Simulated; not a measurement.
A starting guess for ZnSnN₂:

```
CELL_PARAMETERS angstrom
      1.54037     0.88933     5.59212
     -1.54037     0.88933     5.59212
      0.00000    -1.77866     5.59212
ATOMIC_POSITIONS crystal
  Sn 0.00000 0.00000 0.00000
  Zn 0.50000 0.50000 0.50000
  N  0.26670 0.26670 0.26670
  N  0.73330 0.73330 0.73330
```

What pressure and largest force component does plane-wave PAW PBE find here?

16.9 GPa and 3.28 eV/Å.

Cell and atoms are relaxed under the start's symmetry. What changes?

The volume grows by 0.7 % and the energy changes by -240 meV/atom; space group R-3m. Structure at the end of this first relaxation, on a 9×9×9 k-mesh:
```
CELL_PARAMETERS angstrom
      1.60136     0.92454     5.21279
     -1.60136     0.92454     5.21279
      0.00000    -1.84909     5.21279
ATOMIC_POSITIONS crystal
  Sn 0.00000 0.00000 0.00000
  Zn 0.50000 0.50000 0.50000
  N  0.25343 0.25343 0.25343
  N  0.74657 0.74657 0.74657
```

A made-up cell: these elements were put on the sites of the α-NaFeO₂ structure type. The known phase of ZnSnN₂ is another one, derived from wurtzite, with tetrahedral cations. The PBE relaxation kept the symmetry of its start; its stability against distortions is not shown here. Scalar-relativistic: spin–orbit coupling is off unless named, which matters more the heavier the elements.

Potentials: the later of the program's two PAW sets.
